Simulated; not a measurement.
# MnPt

Method: PBE with spin–orbit coupling; two-component spinors; PAW, 420 eV, 12×12×10 k-mesh, Gaussian smearing of 0.05 eV. The datasets are the program's generated set soft_2.

```
CELL_PARAMETERS angstrom
2.91208 0.00000 0.00000
0.00000 2.91208 0.00000
0.00000 0.00000 3.54228
ATOMIC_POSITIONS crystal
Mn 0.00000 0.00000 0.00000
Pt 0.50000 0.50000 0.50000
```

The chain of runs began from a cell as deposited in COD, expanded in volume. The relaxation kept the space group but changed the cell's proportions, one axis by 4 % at equal volume, so the results may not describe the measured structure. The database's entry of this formula in the relaxed cell's space group, P4/mmm, has axes of 2.830 × 2.830 × 3.660 Å and 14.66 Å³/atom (1964), the relaxed one 2.912 × 2.912 × 3.542 Å and 15.02.

Magnetic state: ferromagnetic, site spin moments Mn 3.57; Pt 0.40 μB, along [001] (Cartesian), which lowers the symmetry.

The run above is the reference. The same cell was run again with other input settings; several of them aren't fit for production, so the rows show the settings' effect and aren't properties of the material.

| keys changed | outcome | ΔE (meV/atom) | P (GPa) | gap on the mesh (eV) | cell moment (μB) | largest force component (eV/Å) | SCF iterations | rough core-seconds | new warnings |
| --- | --- | --- | --- | --- | --- | --- | --- | --- | --- |
| none (reference) | converged | 0.0 | 0.1 | metal | 4.31 | 0.000 | – | – | – |
| hamiltonian.hubbard: {"sites": [{"species": "Mn", "l": "d", "u_eff": 6.0}], "double_counting": "amf"}; scf.eigensolver.kind: "davidson" | converged | – | 9.6 | metal | 0.04 | 0.000 | 34 | 500 | filled band counts differ across k points; seeded moment not kept |
| kpoints.mp_grid.grid: [12, 12, 10] → [4, 4, 3]; kpoints.mp_grid.shift: [0.5, 0.5, 0.5]; scf.eigensolver.kind: "davidson"; basis.precision: "f64" | converged | -99.1 | -0.7 | metal | 4.31 | 0.000 | 11 | 10 | – |
| scf.convergence.dr2_threshold: 1e-09; basis.ecutwfc: 420 → "550 eV" | converged | -2.4 | 0.1 | metal | 4.31 | 0.000 | 14 | 160 | – |
| hamiltonian.dispersion: "d3bj" | converged | – | -5.4 | metal | 4.31 | 0.000 | 13 | 130 | – |
| hamiltonian.hubbard: {"sites": [{"species": "Pt", "l": "d", "u_eff": 6.0}], "double_counting": "amf"}; scf.occupations.width: 0.05 → null; scf.occupations.method: "gaussian" → "tetrahedron_uncorrected" | converged | – | 0.6 | metal | 4.26 | 0.000 | 16 | 160 | band table not solved further; filled band counts differ across k points |
| kpoints.mp_grid.shift: [0.5, 0.5, 0.5] | converged | 3.1 | 0.5 | metal | 4.34 | 0.000 | 12 | 70 | – |
| basis.ecutrho_ratio: 4 → 6 | converged | 0.0 | 0.1 | metal | 4.31 | 0.000 | 13 | 100 | – |

ΔE is the energy with the smearing extrapolated to zero. It is left out where the change alters the Hamiltonian or the spin treatment. The varied runs start from atomic densities (corrected by the program's trained start where that serves), with the default search for lower states unless a row changes it, while the reference went on from a saved state, so a magnet may end in another state whatever the setting.

Problem. What happens with these changes: kpoints.mp_grid.grid: [12, 12, 10] → [8, 8, 7]?

Solution. outcome converged, ΔE (meV/atom) 2.3, P (GPa) 0.0, gap on the mesh (eV) metal, cell moment (μB) 4.31, largest force component (eV/Å) 0.000, SCF iterations 13, rough core-seconds 40.

Problem. What happens with these changes: kpoints.mp_grid.shift: [0.5, 0.5, 0.5]; basis.xc_grid: 3?

Solution. outcome converged, ΔE (meV/atom) 3.1, P (GPa) 0.5, gap on the mesh (eV) metal, cell moment (μB) 4.34, largest force component (eV/Å) 0.000, SCF iterations 12, rough core-seconds 60.

The pair part of a dispersion correction pulls inward (a three-body part mostly pushes out), and in metals and ionic crystals with large ions it often overbinds.

Of the reference: Site moments are of spin, integrated over Gaussian weights of 0.5 Å, which gives about a tenth less on f atoms than spheres do. No antiparallel order was tried.

Hardware used for the timed runs behind this: 4 threads of Arm Neoverse V1. The hosts were shared with other jobs. The program was a development build.
